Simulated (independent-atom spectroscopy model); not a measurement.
Electron backscattering and penetration of Ni₃P

Material: Ni₃P, density 7.831 g/cm³ (from a cell in the Crystallography Open Database). Simulated by single-scattering Monte Carlo in a thick homogeneous target (6000 tracks per energy, so values carry statistical noise): Dirac partial-wave elastic cross sections of free atoms and continuous slowing down by the Joy-Luo formula, without straggling or secondary electrons. Tracks are followed down to 3 % of the beam energy or 100 eV, whichever is larger.

Input settings:

```yaml
task: "sem"
elements: ["Ni", "P"]
counts: [3, 1]
density: 7.831   # g/cm^3
beam_energy: [2, 3, 50]   # keV
tilt: 0   # deg
```

Beam tilt 0° from the normal.

| beam (keV) | backscatter coefficient | mean exit energy / beam energy | depth holding 99 % of tracks (nm) | median deposition depth (nm) | radius holding 90 % of exits (nm) |
| --- | --- | --- | --- | --- | --- |
| 2 | 0.30 | 0.68 | 30 | 9.2 | 14 |
| 3 | 0.28 | 0.68 | 53 | 17 | 27 |
| 50 | 0.29 | 0.67 | 5100 | 1700 | 3100 |

Run: 1.6 s of CPU time on 1 thread of Intel(R) Xeon(R) Processor @ 2.60GHz (shared host), peak memory 0.87 GiB.
